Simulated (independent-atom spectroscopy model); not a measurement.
## X-ray reflectivity of BaTiO₃ / Si

Calculated: specular X-ray reflectivity by Parratt recursion with Névot-Croce roughness and Henke factors; no beam divergence or background; θ is the grazing angle of incidence, not 2θ. Photon energy 10000 eV; layers from the top.

```
 layer  density (g/cm³)  thickness (nm)  roughness of its top (nm)
BaTiO₃             5.18            12.5                       0.98
    Si             2.33       substrate                       0.46
```

(θ (°), log₁₀ R): (0.100, -0.03), (0.150, -0.05), (0.200, -0.15), (0.250, -0.37), (0.300, -0.86), (0.350, -1.82), (0.400, -2.40), (0.450, -2.06), (0.500, -2.17), (0.550, -2.61), (0.600, -3.59), (0.650, -3.74), (0.700, -3.22), (0.750, -3.22), (0.800, -3.52), (0.850, -4.26), (0.900, -5.50), (0.950, -4.30), (1.000, -4.11), (1.050, -4.25), (1.100, -4.67), (1.150, -5.32), (1.200, -5.21), (1.250, -4.95), (1.300, -4.95), (1.350, -5.16), (1.400, -5.48), (1.450, -5.67), (1.500, -5.63), (1.550, -5.61), (1.600, -5.71), (1.650, -5.88), (1.700, -6.05), (1.750, -6.14), (1.800, -6.19), (1.850, -6.26), (1.900, -6.37), (1.950, -6.50), (2.000, -6.61), (2.050, -6.70), (2.100, -6.79), (2.150, -6.89), (2.200, -7.00), (2.250, -7.11), (2.300, -7.21), (2.350, -7.31), (2.400, -7.41), (2.450, -7.52), (2.500, -7.63), (2.550, -7.74), (2.600, -7.84), (2.650, -7.95), (2.700, -8.06), (2.750, -8.17), (2.800, -8.28), (2.850, -8.39), (2.900, -8.50), (2.950, -8.62), (3.000, -8.73), (3.050, -8.85)

The reflectivity stays below one half from 0.25° on. Away from its ends the grid shows 5 minima deeper than 0.02 in log₁₀ R, and log₁₀ R is -8.8 at 3.05°.
